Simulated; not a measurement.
AlFe3Te2:
```xyz
6
Lattice="4.0690 0.0000 0.0000 -2.0345 3.5239 0.0000 0.0000 0.0000 36.0000" Properties=species:S:1:pos:R:3 pbc="T T F"
Fe     0.0000     0.0000    19.2009
Fe     0.0000     0.0000    16.7991
Fe     0.0000     2.3492    18.0000
Al     2.0345     1.1746    18.0000
Te     0.0000     2.3492    20.5207
Te     0.0000     2.3492    15.4793
```
The run is spin-polarised; directions of the spins, atom by atom: ↑ ↑ ↑ 0 0 0.
Free-standing layer in the xy plane with vacuum along z and no interaction between images.

Relaxed with PBE.

All from the unnamed program at the PBE level (PAW), unless another level is named. Give the electronic character.

metallic.

And the work function?

4.32 eV.

Space group P-6m2 (Fe3GeTe2-type). The layer was typed in or built on a layer type; whether it exists free-standing was not checked. The PBE relaxation kept the symmetry of its start; its stability against distortions is not shown here. Magnetic state: ferromagnetic, chosen from 2 collinear starts compared on coarse meshes (ties went to the first, and starts can fall back to one state), not a proven ground state. No Hubbard U is applied. Spin–orbit coupling is left out wherever it is not named.

Potentials: the later of the program's two PAW sets.
